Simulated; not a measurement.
## Two-dimensional V₂CF₂, first-principles data

V₂CF₂:
```xyz
5
Lattice="2.9862 0.0000 0.0000 -1.4931 2.5861 0.0000 0.0000 0.0000 35.0000" Properties=species:S:1:pos:R:3 pbc="T T F"
F      0.0000     1.7241    15.2002
V      1.4931     0.8620    16.4809
C      0.0000     0.0000    17.5000
V      0.0000     1.7241    18.5191
F      1.4931     0.8620    19.7998
```
Free-standing layer in the xy plane with vacuum along z and no interaction between images.

Method: the unnamed program at the PBE level (PAW). Lattice and atoms are relaxed at this level; other levels are named.

### Structure

- In-plane lattice = a = 2.986 Å
- Distance between the outermost nuclei = 4.60 Å

### Electronic structure

- Electronic character: metallic
- Work function: 5.34 eV

### Phonons

- Highest zone-centre frequency: 758 cm⁻¹
- Dynamical stability at Γ: no clearly imaginary mode

Space group P-3m1 (M2XT2 MXene (fcc sites)-type). The layer was typed in or built on a layer type; whether it exists free-standing was not checked. The PBE relaxation kept the symmetry of its start. The workflow began spin-polarised and lost its moments. No Hubbard U is applied. The compound may be a true metal, but semilocal functionals without U, or a wrong spin order, can also close a gap. As this level gives no gap, phonon frequencies hold no LO–TO term and depend on the k-mesh and smearing (Fermi–Dirac, 0.1 eV here).

Potentials: the later of the program's two PAW sets.
